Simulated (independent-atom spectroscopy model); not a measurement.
SrSn₂As₂: calculated X-ray and electron spectroscopy data

Density 5.782 g/cm³ (from a cell in the Crystallography Open Database); formula mass 475 g/mol; mass fractions Sr 18.5 %, Sn 50.0 %, As 31.6 %.

**X-ray optical constants.** Computed refractive index n = 1 − δ + iβ (Henke tables, independent atoms, no near-edge structure). The attenuation length counts photoabsorption alone, and no critical angle is given where β exceeds 0.3 δ.

```
hν (eV)          δ          β  attenuation length (μm)  critical angle (°)
  91.84  3.219e-02  3.790e-02                   0.0283                   –
  183.3  9.350e-03  6.780e-03                   0.0794                   –
  676.8  1.356e-03  8.189e-04                    0.178                   –
  929.7  8.785e-04  3.957e-04                    0.268                   –
 1253.6  4.879e-04  1.473e-04                    0.534                   –
   6580  2.356e-05  2.450e-06                     6.12               0.393
   9070  1.237e-05  7.497e-07                     14.5               0.285
   9480  1.130e-05  6.356e-07                     16.4               0.272
12398.4  6.508e-06  4.397e-07                     18.1               0.207
  15300  4.321e-06  2.030e-07                     31.8               0.168
22162.9  2.082e-06  7.072e-08                     62.9               0.117
```

The total electron density is 1.50 per Å³.

**X-ray fluorescence.** Simulated primary fluorescence of a thick homogeneous sample (Sherman equation, xraylib cascade cross sections); no secondary enhancement or detector response. Only a fixed set of main lines is modelled (Kα, Kβ; from Sc Lℓ, Lη, Lα, Lβ1-4,6,15, Lγ1-3; from Gd Mα and Mβ, which are rough), and Siegbahn partners within 80 eV are merged at their weighted mean. Lines under 1 keV or 0.3 % are left out.

Conditions: 15 keV photons, incidence 45°, take-off 45° from the surface.

```
energy (keV)  assignment  relative intensity  depth (μm)
       3.443    Sn Lα1,2                0.88         1.7
       3.663      Sn Lβ1                0.49         2.0
       3.734    Sn Lβ3,4                0.38         2.1
      10.532    As Kα1,2               100.0         8.8
      11.724    As Kβ1,3                17.1          10
      11.864      As Kβ2                0.64          10
```

The depth is the 1/e sampling depth of each line in this geometry.

**Photoelectron survey.** Peak areas are calculated for a homogeneous solid (computed cross sections, dipole angular factors, TPP-2M paths, tabulated binding energies of the elements, no chemical shifts). The TPP-2M gap parameter is set to 0, which shortens the paths if the solid is an insulator. At this photon energy non-dipole terms are ignored and TPP-2M is extrapolated. Listed are full shells bound by more than 14 eV, with kinetic energy above 150 eV and area above 1 % of the strongest (a doublet is listed only if both partners pass the cuts on binding and kinetic energy, and then whole if its stronger partner passes 1 %); Auger lines and the 2s levels of N, O and F are left out, and shallow levels are bands in real solids.

Conditions: photon energy 2984.3 eV, 54.7° between source and analyser.

```csv
binding energy (eV),assignment,relative intensity
20.1,Sr 4p3/2,2.0
21.6,Sr 4p1/2,1.0
23.9,Sn 4d5/2,8.2
24.9,Sn 4d3/2,5.8
38.9,Sr 4s,1.5
41.7,As 3d,5.8
83.6,Sn 4p,24.6
134.2,Sr 3d5/2,5.2
136.0,Sr 3d3/2,3.6
137.1,Sn 4s,8.5
141.2,As 3p3/2,17.8
146.2,As 3p1/2,9.5
204.7,As 3s,12.9
270.0,Sr 3p3/2,15.8
280.3,Sr 3p1/2,8.4
358.7,Sr 3s,9.2
484.9,Sn 3d5/2,58.4
493.2,Sn 3d3/2,40.9
714.6,Sn 3p3/2,74.8
756.5,Sn 3p1/2,38.9
884.7,Sn 3s,31.0
1323.6,As 2p3/2,100.0
1359.1,As 2p1/2,52.2
1527.0,As 2s,46.1
1940.0,Sr 2p3/2,61.9
2007.0,Sr 2p1/2,31.4
2216.0,Sr 2s,18.4
```

**Electron mean free paths.** Calculated: TPP-2M for λ, Dirac partial waves of free atoms for elastic scattering, and the effective attenuation length L = λ(1 − 0.738 ω), ω being the single-scattering albedo. The TPP-2M gap parameter is set to 0, which shortens the paths if the solid is an insulator. Both formulas are extrapolated above 2 keV.

TPP-2M valence count per formula unit: 20; free-electron plasmon energy 14.2 eV.

| energy (eV) | inelastic λ (nm) | elastic (nm) | transport (nm) | albedo | attenuation length (nm) |
| --- | --- | --- | --- | --- | --- |
| 500 | 1.41 | 0.792 | 2.87 | 0.329 | 1.07 |
| 1200 | 2.70 | 1.26 | 7.46 | 0.266 | 2.17 |
| 1250 | 2.78 | 1.29 | 7.84 | 0.262 | 2.25 |
| 2000 | 4.03 | 1.67 | 14.3 | 0.220 | 3.38 |
| 5000 | 8.51 | 2.88 | 52.2 | 0.140 | 7.63 |
| 8000 | 12.6 | 3.90 | 107 | 0.106 | 11.6 |
| 9530 | 14.6 | 4.37 | 139 | 0.095 | 13.6 |
| 10000 | 15.2 | 4.51 | 149 | 0.093 | 14.2 |
